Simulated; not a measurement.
ZrZn2:
```xyz
6
Lattice="0.0000 3.6704 3.6704 3.6704 0.0000 3.6704 3.6704 3.6704 0.0000" Properties=species:S:1:pos:R:3 pbc="T T T"
Zr     3.6704     3.6704     3.6704
Zr     5.5056     5.5056     5.5056
Zn     0.9176     0.9176     0.9176
Zn     0.9176     2.7528     2.7528
Zn     2.7528     2.7528     0.9176
Zn     2.7528     0.9176     2.7528
```

Relaxed with r²SCAN. Special points in fractions of this cell's reciprocal vectors: Γ (0.000, 0.000, 0.000); X (0.500, 0.000, 0.500); U (0.625, 0.250, 0.625); K (0.375, 0.375, 0.750); L (0.500, 0.500, 0.500); W (0.500, 0.250, 0.750).

Question: List the band energies nearest the Fermi level at these points for r²SCAN in a plane-wave PAW code.

Answer: In eV from the Fermi level; about four levels below and three above (degenerate sets whole), none deeper than 8.9 eV; points with the same levels are listed once.

```json
[
 {"k": "Γ", "below": "-1.73 -1.73 -1.73 -1.06 -1.06 -1.06", "above": "3.85 3.85 3.90"},
 {"k": "X", "below": "-2.61 -2.61 -2.44 -2.44", "above": "0.36 0.36 0.70 0.70"},
 {"k": "U", "below": "-4.26 -2.55 -2.10 -0.56", "above": "0.04 0.12 0.54"},
 {"k": "L", "below": "-0.83 -0.83 -0.01 -0.01", "above": "0.18 2.84 2.84"},
 {"k": "W", "below": "-3.84 -3.84 -0.87 -0.87", "above": "0.03 0.03 0.78 0.78"}
]
```

Space group Fd-3m (cubic Laves (MgCu2 type)). The workflow started from an entry of the Crystallography Open Database (COD). Its standing as an ambient phase is unchecked. The cell was relaxed with r²SCAN under the symmetry of its start; whether a distortion lowers the energy is not shown. The run is not spin-polarised, though ZrZn2 is a weak itinerant ferromagnet at low temperature, so the exchange splitting of these levels is missing. Spin–orbit coupling is left out wherever it is not named.

Potentials: the later of the program's two PAW sets.
